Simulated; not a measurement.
The slice is one period of a {100} plane through atoms; its size isn't given.

Computed with PBEsol (plane waves to 420 eV, PAW, scalar-relativistic). Near the nuclei the fields are pseudised (PAW); where an atom keeps semicore shells as valence, they peak there.

```
|@@@@@@%%##++--::..              ..::--++##%%@@@@|
|@@@@%%##**==--::....          ....::--==**##%%@@|
|%%%%##**++==--::..................::--==++**##%%|
|####**++==--::::....::::::::::....::::--==++**##|
|++++====--::::::::::::::--::::::::::::::--====++|
|--------::::::::------------------::::::::------|
|::::::::::::::----==============----::::::::::::|
|..........::----======++++++======----::........|
|    ......::--====++++++==++++++====--::......  |
|      ..::::--====++==========++====--::::..    |
|      ..::::--==++++==--::--==++++==--::::..    |
|      ..::----==++====::  ::====++==----::..    |
|      ..::::--==++++==--::--==++++==--::::..    |
|      ..::::--====++==========++====--::::..    |
|    ......::--====++++++==++++++====--::......  |
|..........::----======++++++======----::........|
|::::::::::::::----==============----::::::::::::|
|--------::::::::------------------::::::::------|
|++++====--::::::::::::::--::::::::::::::--====++|
|####**++==--::::....::::::::::....::::--==++**##|
|%%%%##**++==--::..................::--==++**##%%|
|@@@@%%##**==--::....          ....::--==**##%%@@|
|@@@@@@%%##++--::..              ..::--++##%%@@@@|
|@@@@@@%%##++--::..              ..::--++##%%@@@@|
```
Scale: ten equal steps from -1.24 (start of ' ') to 1.32 (end of '@'), in the order ' .:-=+*#%@'. Values: log₁₀ of the valence density in e/Å³. The map has 24 points along u (two characters each, u = 0 at the left) and 24 along v (v = 0 in the bottom row). The scale is logarithmic, as a density can span decades between atoms and voids.

```
|xxxxxx**++==::..                  ..::==++**xxxx|
|xxxxxx**++--::..                  ..::--++**xxxx|
|******++==::..    ....::--::....    ..::==++****|
|++++++==--..    ..::==++**++==::..    ..--==++++|
|====--::..    ..--++##%%%%%%##++--..    ..::--==|
|::::::..    ..--**%%@@@@@@@@@@%%**--..    ..::::|
|......    ..--**%%@@@@@@@@@@@@@@%%**--..    ....|
|        ..--**%%@@@@@@@@%%@@@@@@@@%%**--..      |
|      ..::++%%@@@@@@##++==++##@@@@@@%%++::..    |
|      ..==##@@@@@@##xxxxxxxxxx##@@@@@@##==..    |
|      ::++%%@@@@@@++xxxxxxxxxx++@@@@@@%%++::    |
|      --**%%@@@@%%==xxxxxxxxxx==%%@@@@%%**--    |
|      ::++%%@@@@@@++xxxxxxxxxx++@@@@@@%%++::    |
|      ..==##@@@@@@##xxxxxxxxxx##@@@@@@##==..    |
|      ..::++%%@@@@@@##++==++##@@@@@@%%++::..    |
|        ..--**%%@@@@@@@@%%@@@@@@@@%%**--..      |
|......    ..--**%%@@@@@@@@@@@@@@%%**--..    ....|
|::::::..    ..--**%%@@@@@@@@@@%%**--..    ..::::|
|====--::..    ..--++##%%%%%%##++--..    ..::--==|
|++++++==--..    ..::==++**++==::..    ..--==++++|
|******++==::..    ....::--::....    ..::==++****|
|xxxxxx**++--::..                  ..::--++**xxxx|
|xxxxxx**++==::..                  ..::==++**xxxx|
|xxxxxx**++==::..                  ..::==++**xxxx|
```
Scale: ten equal steps from 0.05 (start of ' ') to 0.88 (end of '@'), in the order ' .:-=+*#%@'. Values: electron localisation function (ELF). The map has 24 points along u (two characters each, u = 0 at the left) and 24 along v (v = 0 in the bottom row). Points within 0.5 Å of a nucleus are blanked (x), as the pseudised field means little there.

Task: Which relaxed crystal do these maps come from?
A. HgS (rock salt, its high-pressure phase)
B. TiC (rock salt)
C. PbSe (rock salt)
D. AgBr (rock salt)

Result: D, AgBr (rock salt). Atoms on the slice: Br at (0.50, 0.50); Ag at (0.00, 0.00)

All were relaxed with their symmetry unable to fall. Rock-salt HgS is a high-pressure phase, relaxed here at zero pressure; at ambient conditions HgS takes the cinnabar or zincblende structure. Spin-orbit coupling is left out. TiC is run without spin polarisation.
